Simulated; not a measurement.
ZnS (zinc blende, space group No. 216) at seven volumes, HSE06 (plane waves, PAW), scaled uniformly. One row is withheld.

| V (Å³/atom) | P (GPa) | gap on the k-mesh (eV) |
|---|---|---|
| 18.164 | 8.66 | 3.73 |
| 18.763 | 5.30 | 3.57 |
| 19.362 | ? | ? |
| 19.961 | 0.00 | 3.28 |
| 20.559 | -2.08 | 3.14 |
| 21.158 | -3.86 | 3.01 |
| 21.757 | -5.38 | 2.88 |

Q: Fit the shown pressures and predict the withheld one.

A: P = (3/2)B₀(x^(7/2) − x^(5/2))[1 + (3/4)(B′ − 4)(x − 1)] with x = (V₀/V)^(2/3). Least squares on the six rows gives V₀ = 19.961 Å³/atom, B₀ = 75.0 GPa, B′ = 4.27. At V = 19.362, x = 1.0205 and P = 2.44 GPa. The run itself gave 2.44 GPa.

Q: Do the same for the gap.

A: A parabola in y = ln(V/V₀) gives E_g = 3.28 + (-4.7)y + (1)y² eV; at y = -0.0305 that is 3.42 eV. The run gave 3.42 eV.

Space group F-43m (zinc blende). Symmetry was held in the HSE06 relaxation.

Potentials: the later of the program's two PAW sets.
